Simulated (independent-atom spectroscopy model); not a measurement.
# X-ray reflectivity of Si / GaAs

Model calculation of the specular X-ray reflectivity by Parratt recursion with Névot-Croce roughness and Henke factors; no beam divergence or background; θ is the grazing angle of incidence, not 2θ. Photon energy 8047.8 eV; layers from the top.

```tsv
layer	density (g/cm³)	thickness (nm)	roughness of its top (nm)
Si	2.16	27.7	0.74
GaAs	5.32	substrate	0.37
```

| θ (°) | log₁₀ R |
| --- | --- |
| 0.09 | -0.01 |
| 0.13 | -0.02 |
| 0.17 | -0.03 |
| 0.21 | -0.06 |
| 0.25 | -0.40 |
| 0.29 | -0.14 |
| 0.33 | -1.28 |
| 0.37 | -1.18 |
| 0.41 | -1.57 |
| 0.45 | -3.00 |
| 0.49 | -2.13 |
| 0.53 | -2.06 |
| 0.57 | -2.70 |
| 0.61 | -3.43 |
| 0.65 | -2.61 |
| 0.69 | -2.69 |
| 0.73 | -3.53 |
| 0.77 | -3.57 |
| 0.81 | -3.04 |
| 0.85 | -3.21 |
| 0.89 | -4.17 |
| 0.93 | -3.81 |
| 0.97 | -3.42 |
| 1.01 | -3.65 |
| 1.05 | -4.60 |
| 1.09 | -4.06 |
| 1.13 | -3.77 |
| 1.17 | -4.04 |
| 1.21 | -4.86 |
| 1.25 | -4.32 |
| 1.29 | -4.10 |
| 1.33 | -4.39 |
| 1.37 | -5.03 |
| 1.41 | -4.57 |
| 1.45 | -4.40 |
| 1.49 | -4.70 |
| 1.53 | -5.19 |
| 1.57 | -4.81 |
| 1.61 | -4.69 |
| 1.65 | -4.98 |
| 1.69 | -5.34 |
| 1.73 | -5.05 |
| 1.77 | -4.97 |
| 1.81 | -5.23 |
| 1.85 | -5.49 |
| 1.89 | -5.28 |
| 1.93 | -5.24 |
| 1.97 | -5.47 |
| 2.01 | -5.66 |
| 2.05 | -5.51 |

The reflectivity stays below one half from 0.33° on. Away from its ends the grid shows 13 minima deeper than 0.02 in log₁₀ R, and log₁₀ R is -5.5 at 2.05°. Above the critical angle this step would barely resolve the fastest fringes.
